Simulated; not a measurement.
BP (zinc blende), relaxed and computed with several functionals (plane waves, PAW). Much of their spread follows the volume that each gives.

| functional | V (Å³/atom) | B₀ by P(V) fit (GPa) |
|---|---|---|
| PBE | 11.76 | 162 |
| HSE06 | 11.57 | ? |
| r²SCAN | 11.67 | 169 |
| LDA | 11.32 | 176 |

**Question.** Fit a straight line to ln B₀ against ln V and predict the withheld value.

**Answer.** Least squares on the 3 shown rows: ln B₀ = -1.93 × ln V + (9.857), with a scatter of 1 %. For HSE06 this gives 169. The run itself gave 174, outside the scatter: the line misses something about this case.

All cells were relaxed under the symmetry of their starts (and spin orders); stability against distortions was not tested throughout.

Potentials: the earlier of the program's two PAW sets. The files were generated under PBE; for other functionals the program regenerates the frozen cores, and for LDA and PBEsol the local potential too.

The program is a plane-wave DFT code.
